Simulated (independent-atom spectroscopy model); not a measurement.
# Angle-resolved photoemission from 2.4 nm V on SrTiO₃

Model calculation of the angle-resolved photoelectron peak ratio of a uniform film on a substrate, with effective attenuation lengths from TPP-2M inelastic mean free paths (nominal band gaps) corrected for elastic scattering by the single-scattering albedo, Dirac-Hartree-Slater cross sections, magic-angle geometry in the dipole approximation. Angles are from the surface normal. Film V (6.01 g/cm³) on SrTiO₃ (5.12 g/cm³), photon energy 9251.7 eV, peaks V 1s (film) and Ti 1s (substrate).

Attenuation lengths: 4.93 nm for the film peak in the film, 5.50 nm for the substrate peak in the film and 5.83 nm in the substrate.

The ratio is R = R∞·[1 − exp(−d/(L_f cos θ))]/exp(−d/(L_s cos θ)), with L_f and L_s the first two lengths and R∞ = 4.169 the ratio of the bulk signals, which holds the third.

| emission angle (°) | film/substrate ratio |
| --- | --- |
| 0 | 2.49 |
| 10 | 2.53 |
| 20 | 2.68 |
| 30 | 2.97 |
| 40 | 3.47 |
| 45 | 3.85 |
| 50 | 4.37 |
| 55 | 5.11 |
